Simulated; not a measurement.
Method: PBE+U (U_eff = 6 eV on X's open shell), scalar-relativistic; collinear spin; PAW, 420 eV, Γ-centred 8×8×8 mesh, 0.05 eV Gaussian smearing; PAW files: the program's generated set soft_2.

A crystal of composition XMn3, relaxed at this level of theory, gives this pattern between 10° and 80°.

Cu Kα1 powder pattern (kinematic, no thermal factors).
2θ (°) (relative intensity): 21.14 (27), 30.07 (23), 37.05 (100), 43.05 (49), 48.43 (13), 53.40 (10), 62.51 (30), 66.78 (7), 70.91 (4), 74.95 (34), 78.91 (10)

Problem. Which lattice and cell does the pattern come from?

Solution. Cubic, space group Pm-3m (No. 221), a = 4.199 Å, b = 4.199 Å, c = 4.199 Å, α = 90.00°, β = 90.00°, γ = 90.00°. The line positions fix the lattice at most, not the space group, and lines under 1 % of the strongest aren't listed; this is the group of the computed cell.

The calculation on XMn3, where X is one element, gave:

| Item | Value |
| --- | --- |
| Band gap | zero (metallic) |
| Density of states at the Fermi level | 1.3 states/(eV·atom) |
| Magnetic state | ferrimagnetic |
| Site spin moments | X 6.84; Mn -3.54 μB |
| Spin moment of the cell | -3.61 μB |
| Bader charges | X 0.63; Mn -0.21 e |
| f electrons (orthogonalised atomic orbitals) | X 6.87 |
| Bulk modulus (Birch–Murnaghan) | 56 GPa |

Sites: X on 1a, Mn on 3c.

Problem. Which element is X?
A. Gd
B. Tb
C. Eu
D. Sm

Solution. C. X is Eu, so the compound is EuMn3.

The start was a prototype's sites filled with these elements, not a measured cell.

Open d and f shells can converge to several self-consistent states; this is the one that the run reached. Scalar-relativistic only: spin–orbit splittings of the heavy atoms' levels are missing. Site moments are of spin, integrated over atomic spheres.

Cost: 8 of the runs behind this (inputs of 4 atoms) took 18 to 51 s of wall time each (median 19 s), on 2 threads of Arm Neoverse V2. Launch command: `dft run input.yaml --threads 2 --pin off --max-ram 2662MiB --backend cpu --events-out ev --progress --plain --runs-dir out`. The hosts were shared, so the times are rough. The program was a development build.
